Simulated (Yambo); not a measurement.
Yambo run on LaAlH6 (space group R-3m, No. 166). The wavefunctions are PBEsol (pw.x of Quantum ESPRESSO, ONCV potentials, without SOC) ones on a 4×4×4 mesh (10 occupied bands); a = b = c = 4.307 Å, α = β = γ = 98.30°.

Yambo input:

```
rim_cut
gw0
dyson
el_el_corr
HF_and_locXC
ppa
em1d
RandQpts= 1000000
RandGvec= 1 Ry
EXXRLvcs= 110 Ry
VXCRLvcs= 440 Ry
Chimod= "HARTREE"
% BndsRnXp
 1 | 48 |
%
NGsBlkXp= 8 Ry
% LongDrXp
 1.0 | 1.0 | 1.0 |
%
PPAPntXp= 27.2114 eV
% GbndRnge
 1 | 48 |
%
GTermKind= "BG"
DysSolver= "n"
ExtendOut
% QPkrange
 1 | 1 | 11 | 11 |
 3 | 3 | 10 | 10 |
 5 | 5 | 10 | 11 |
%
```

k points by index: 1 = Γ, 3 = L, 5 = (0, 0.25, -0.5).

Table of the .qp output:

```
#    K-point    Band    Eo [eV]    E [eV]    E-Eo [eV]    Vxc [eV]    Vnlxc [eV]    Sc|Eo [eV]    Sc|E [eV]    dSc/dw|Eo [eV]    Re(Z)    Im(Z)
#
    1    11    2.302270    3.010692    0.708422    -10.57466    -6.113107    -3.592532    -3.753136    -6.167891    0.815216    -0.001356
    3    10    0.000000    -0.441176    -0.441176    -12.18789    -14.56857    1.821867    1.939503    -7.253976    0.789525    -0.001547
    5    10    -0.267471    -0.822828    -0.555358    -11.87125    -14.50316    1.928291    2.076548    -7.262801    0.789323    -0.001573
    5    11    2.727508    3.808237    1.080728    -10.99917    -5.191961    -4.459263    -4.726481    -6.727195    0.801781    -0.001453
```
(The two width columns are left out.) Convergence of these settings isn't established.

Geometry of the Materials Project entry, not relaxed at this level.

The structure is a Materials Project entry; no match was found in the copy of COD used, and its stability was not checked.
